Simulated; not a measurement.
The relaxed structure here is a generated cell of TePb: the first start was made by a random draw of sites in a space group, and the end was not matched to a known phase here, so it may be hypothetical. Known forms of TePb include space group No. 225.

The end point of a relaxation of TePb. Method: r2SCAN (plane waves to 500 eV, PAW, scalar-relativistic).

```cif
data_PbTe
_chemical_formula_sum 'Pb1 Te1'
_space_group_name_H-M_alt 'P 1'
_space_group_IT_number 1
_cell_length_a 3.19880
_cell_length_b 3.19880
_cell_length_c 6.51950
_cell_angle_alpha 90.000
_cell_angle_beta 90.000
_cell_angle_gamma 90.000
loop_
_space_group_symop_operation_xyz
  'x, y, z'
loop_
_atom_site_label
_atom_site_type_symbol
_atom_site_fract_x
_atom_site_fract_y
_atom_site_fract_z
_atom_site_occupancy
Pb1 Pb 0.00000 0.00000 0.50000 1
Te1 Te 0.00000 0.00000 0.00000 1
```

Problem. Determine the symmetry and give the standard cell with its independent sites.

Solution. Space group P4/mmm (No. 123); a = b = 3.199 Å, c = 6.520 Å, α = β = γ = 90.00°

| atom | site | symmetry | x | y | z |
|---|---|---|---|---|---|
| Pb | 1b | 4/mmm | 0.0000 | 0.0000 | 0.5000 |
| Te | 1a | 4/mmm | 0.0000 | 0.0000 | 0.0000 |

Problem. Give the shortest distances between elements (the closest pairs, up to four, under 3.6 Å).

Solution. Pb–Pb 3.20 Å; Te–Te 3.20 Å; Pb–Te 3.26 Å.

- Volume per atom = 33.35 Å³
- Band gap = no gap (metallic)
- Density of states at the Fermi level = about 0.71 states/eV/atom (0.05 eV Fermi–Dirac broadening, 15×15×7 k-mesh)

No spin polarisation in the result.

The run could not lose the symmetry of its start: the end is stationary, and may be a saddle point rather than a minimum.

All atoms sit on sites fixed by symmetry, so only the cell could relax.
